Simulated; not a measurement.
In DFT-PBEsol with PAW potentials, InPt$_{3}$ in the Cu3Au type structure (Pm-3m) relaxes to a = 3.993 Å. In has 12 nearest neighbours from 2.82 Å (cuboctahedral); Pt has 12 nearest neighbours from 2.82 Å (cuboctahedral). Against the elements it lies at -0.38 eV/atom, with no fitted shifts.

Electronic character: metallic (no gap). Gap from PBEsol with spin–orbit coupling: none (metallic).

The bulk modulus is 228 GPa. The relaxed-ion elastic constants in GPa are C11 = 300, C12 = 193, C44 = 96.5. The elastic constants imply a Debye temperature near 272 K. The highest mode at Γ lies at 187 cm⁻¹.

The first step of the workflow began from a Materials Project structure, measured or hypothetical; the Crystallography Open Database files this formula in space group No. 221, but the cells were not matched. Its standing as an ambient phase is unchecked. The cell was relaxed with PBEsol under the symmetry of its start; of distortions, only those at the zone centre were tested. The run is not spin-polarised. As this level gives no gap, shear constants depend on the k-mesh and smearing (Fermi–Dirac, 0.1 eV here). As this level gives no gap, phonon frequencies hold no LO–TO term and depend on the k-mesh and smearing (Fermi–Dirac, 0.1 eV here). The references are the lowest solids computed at this level, not always the standard phases. Spin–orbit coupling is left out wherever it is not named.

Potentials: the later of the program's two PAW sets.
